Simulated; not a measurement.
## KCdBiF, settings compared

Run with:

```bash
dft run input.yaml --threads 1 --pin off --max-ram 2560MiB --backend cpu --events-out ev --progress --plain --runs-dir out
```

input.yaml:

```yaml
crystal:
  lattice:
    - [4.594276, 0.0, 0.0]
    - [0.0, 4.594276, 0.0]
    - [0.0, 0.0, 9.772067]
  atoms:
    - { symbol: K, position: [0.25, 0.25, 0.35865] }
    - { symbol: K, position: [0.75, 0.75, 0.64135] }
    - { symbol: Cd, position: [0.25, 0.75, 0.0] }
    - { symbol: Cd, position: [0.75, 0.25, 0.0] }
    - { symbol: Bi, position: [0.25, 0.25, 0.81486] }
    - { symbol: Bi, position: [0.75, 0.75, 0.18514] }
    - { symbol: F, position: [0.25, 0.75, 0.5] }
    - { symbol: F, position: [0.75, 0.25, 0.5] }
  symmetry: { tolerance: 0.0003 }
kpoints:
  mp_grid: { grid: [4, 4, 2], shift: [0, 0, 0] }
magnetization:
  spin_polarized: false
scf:
  occupations: { method: cold, width: 0.1078 }
hamiltonian:
  pseudopotentials: { kind: paw }
  xc: r2scan
basis:
  ecutwfc: 500
output:
  forces: true
  stress: true
  eigenvalues: true
```

Origin of the cell: a known structure type with other elements, at an estimated volume, so it need not be a known compound.

Output of this run (shortened):

```
Pseudopotentials: kind: paw
Pseudopotential: K, paw, valence charge 9, recommended cutoff 500 eV (meta_gga), K.paw
Pseudopotential: Cd, paw, valence charge 20, recommended cutoff 500 eV (meta_gga), Cd.paw
Pseudopotential: Bi, paw, valence charge 15, recommended cutoff 500 eV (meta_gga), Bi.paw
Pseudopotential: F, paw, valence charge 7, recommended cutoff 500 eV (meta_gga), F.paw
Functional definition: r2SCAN
  exchange = r2scan_x(k0 = k0, k1 = k1, a1 = a1)
  correlation = r2scan_c
Crystal: 8 atoms, lattice volume = 206.263 Å³
Basis set: ecut = 500 eV, 5271 PW (Γ), exchange–correlation on 144×144×288 points (64 copies of the dense FFT grid, shifted against one another)
Bands: 62, of which v1, the nominal top of the filled ones, is band 51 counted from 1 (50 counted from 0)
[… 15 lines left out …]
Initial density: superposition of atomic densities (neutral atoms: chi_scale 0, normalization atom), corrected by the library's trained network
Functional: x = r2scan, c = r2scan; τ floored in thin density (d = 2e-4 eV/Å³)
SCF iter   1: F=—  HF=-46066.279535 eV  Δρ=8.49e-3  dr2=1.82e-1  dr2_τ=8.00e-2  defer=35
SCF iter   2: F=—  HF=-46066.348925 eV  S|Δr|=    0.00e0  Δρ=6.94e-3  dr2=6.37e-2  dr2_τ=7.94e-3  defer=52
SCF iter   3: F=—  HF=-46066.332798 eV  S|Δr|=    0.00e0  Δρ=2.68e-3  dr2=1.51e-2  dr2_τ=5.27e-4  defer=28
SCF iter   4: F=—  HF=-46066.329675 eV  S|Δr|=    0.00e0  Δρ=6.71e-4  dr2=1.16e-3  dr2_τ=5.62e-5  defer=28
SCF iter   5: F=—  HF=-46066.329391 eV  S|Δr|=    0.00e0  Δρ=1.41e-4  dr2=3.80e-5  dr2_τ=3.61e-6  defer=28
SCF iter   6: F=—  HF=-46066.329570 eV  S|Δr|=    0.00e0  Δρ=5.14e-5  dr2=7.86e-6  dr2_τ=3.51e-7  defer=20
SCF iter   7: F=—  HF=-46066.329572 eV  S|Δr|=    0.00e0  Δρ=2.50e-5  dr2=1.25e-6  dr2_τ=7.90e-8  defer=20
SCF iter   8: F=—  HF=-46066.329572 eV  S|Δr|=    0.00e0  Δρ=7.01e-6  dr2=1.19e-7  dr2_τ=4.49e-9  defer=20
SCF iter   9: F=-46066.329572 eV  HF=-46066.329572 eV  S|Δr|=    0.00e0  Δρ=3.12e-6  dr2=2.07e-8  dr2_τ=8.64e-10
SCF 1 converged in 9 iterations: F = -46066.329572 eV  dr2 = 2.07e-8
SCF converged after 9 iterations
Stability not checked: this state was not tested for a lower state beside it, because cold or Methfessel-Paxton smearing, or corrected tetrahedra, fill the levels in a way that the test cannot read (fill_not_monotonic; […]
Free energy (F): -46066.329572 eV
Harris-Foulkes:  -46066.329572 eV  (|F-HF|=9.76e-9)
Internal energy: -46066.332150 eV  (E = F + TS)
E sigma→0 (E₀):  -46066.330432 eV
Entropy (-TS):   0.002578 eV (0.322 meV/atom)
Fermi energy:    6.526615 eV
--- Per-component energies (eV) ---
  E_band       = -1601.706885
  E_kinetic    = 2538.474420
  E_local      = -15152.082669  (includes V_loc(G=0)·N_el)
  E_nonlocal   = 1357.214830
  E_hartree    = 6434.017853
  E_xc         = -1045.925121
  E_vxc        = -1413.579797  (∫ρ·V_xc dr)
  E_paw        = -31567.787021  (= ΣΔE_a)
  E_vpaw       = -1897.211568  (= ΣTr[D̂ρ^β])
  E_aug_tail   = 0.001565  (compensation charges beyond the density's cutoff)
  E_vtau       = 97.436328  (kinetic-family band-sum trace: ∫τ·v_τ [+ j·A + Jᵃ·Aᵃ] dr)
  E_ewald      = -8630.412406
  E_core_change = 0.166400  (= ΣΔE_core)
  E_smearing   = 0.002578  (= −TS)
  Σ components = -46066.329572   (vs F -46066.329572, Δ=0.00e0)
--- Forces (eV/Å), atoms counted from 1 ---
[… 3 lines left out …]
  atom   4  Cd     0.000000     0.000000    -0.000000
  atom   5  Bi     0.000000     0.000000    -0.857291
  atom   6  Bi     0.000000     0.000000     0.857291
  atom   7  F      0.000000     0.000000    -0.000000
  atom   8  F      0.000000     0.000000     0.000000
  max |Σ_I F_I| component: 1.04e-17 eV/Å
--- Stress (GPa, compression-positive) ---
        0.447326       0.000000       0.000000
        0.000000       0.447326       0.000000
        0.000000       0.000000      -0.062703
  P = ⅓ Tr σ = 0.2773 GPa (2.773 kbar)
```

The same input was run again with these changes:

1. `scf.mixing.preconditioner` default → kerker; `basis.ecutwfc` 500 → "14.7 Ry"
2. `scf.mixing.algorithm` default → broyden; `scf.mixing.beta` default → 0.9; `basis.ecutwfc` 500 → "44.1 Ry"; `scf.algorithm` default → direct_min
3. `accuracy` default → high; `scf.occupations.width` 0.1078 → default; `scf.occupations.method` cold → tetrahedron
4. `kpoints.mp_grid.grid` [4, 4, 2] → [1, 1, 1]; `scf.max_iter` default → 50

```tsv
run	end	SCF iterations	P (GPa)	max force component (eV/Å)	moment (μB)	ΔE(σ→0) (meV/atom)
base	converged	9	0.28	1.386	–	0
1	converged	12	-0.96	1.127	–	8505.12
2	converged	13	0.28	1.385	–	-1.88
3	converged	15	0.24	1.385	–	-1.84
4	converged	16	6.69	2.891	–	1141.04
```

Energies are compared only where functional, datasets, charge and starting cell are the same.

Not properties of the system: run 1 (too coarse or loose: `basis.ecutwfc` = "14.7 Ry"), run 4 (one k-point for a small cell).

Caveats of the base run: no spin, though holes on the anions or broken bonds may carry moments; no spin-orbit coupling, though heavy elements are present; the k mesh is coarse if the cell is a metal.

Run 1: the cutoff lies below the datasets' advice.
Run 3: forces and stress under tetrahedra may miss the slope of the energy.

The base run ran for 15 s of wall time on 1 CPU thread(s) of a shared host, from the program's own first density.
